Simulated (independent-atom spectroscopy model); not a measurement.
X-ray reflectivity of AlN / InP / Si

Calculated: specular X-ray reflectivity by Parratt recursion with Névot-Croce roughness and Henke factors; no beam divergence or background; θ is the grazing angle of incidence, not 2θ. Photon energy 17479.3 eV; layers from the top.

| layer | density (g/cm³) | thickness (nm) | roughness of its top (nm) |
| --- | --- | --- | --- |
| AlN | 3.17 | 3.82 | 0.42 |
| InP | 4.65 | 5.36 | 0.46 |
| Si | 2.33 | substrate | 0.41 |

(θ (°), log₁₀ R): (0.100, -0.02), (0.150, -0.73), (0.200, -1.59), (0.250, -3.32), (0.300, -3.00), (0.350, -2.86), (0.400, -3.32), (0.450, -4.13), (0.500, -3.70), (0.550, -3.56), (0.600, -3.81), (0.650, -4.48), (0.700, -5.27), (0.750, -4.72), (0.800, -4.77), (0.850, -5.40), (0.900, -6.08), (0.950, -5.25), (1.000, -5.15), (1.050, -5.45), (1.100, -6.17), (1.150, -6.23), (1.200, -5.95), (1.250, -6.11), (1.300, -6.81), (1.350, -7.70), (1.400, -6.76), (1.450, -6.72), (1.500, -7.14), (1.550, -7.94), (1.600, -7.47), (1.650, -7.30), (1.700, -7.54), (1.750, -8.30), (1.800, -8.99), (1.850, -8.30), (1.900, -8.35), (1.950, -8.93)

The reflectivity stays below one half from 0.15° on. Away from its ends the grid shows 8 minima deeper than 0.02 in log₁₀ R, and log₁₀ R is -8.9 at 1.95°.
